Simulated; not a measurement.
The relaxed structure here is a generated cell of Ru: the first start was made by placing the elements on the sites of a structure type, and the end was not matched to a known phase here, so it may be hypothetical. Known forms of Ru include space group No. 194.

A relaxed structure of Ru. Space group I4₁/amd (No. 141), AFLOW prototype A_tI4_141_a (A5, as in Sn). The numbers are results of PBEsol (plane waves to 420 eV, PAW, scalar-relativistic), not measurements.

```cif
data_Ru2
_chemical_formula_sum 'Ru2'
_space_group_name_H-M_alt 'P 1'
_space_group_IT_number 1
_cell_length_a 3.57829
_cell_length_b 3.57829
_cell_length_c 3.57829
_cell_angle_alpha 98.373
_cell_angle_beta 98.373
_cell_angle_gamma 135.134
loop_
_space_group_symop_operation_xyz
  'x, y, z'
loop_
_atom_site_label
_atom_site_type_symbol
_atom_site_fract_x
_atom_site_fract_y
_atom_site_fract_z
_atom_site_occupancy
Ru1 Ru 0.75000 0.25000 0.50000 1
Ru2 Ru 0.00000 0.00000 0.00000 1
```

For Ru, the volume per atom comes out as 14.94 Å³ and the density is 11.24 g/cm³. The band gap is no gap (metallic). The density of states at the Fermi level is about 1.4 states/eV/atom (0.05 eV Fermi–Dirac broadening, 20×20×20 k-mesh). The shortest distances is Ru–Ru 2.44 Å and the k-mesh is 20×20×20.

No spin polarisation in the result.

The run could not lose the symmetry of its start, so the end can be a saddle point.

All atoms sit on sites fixed by symmetry, so only the cell could relax.
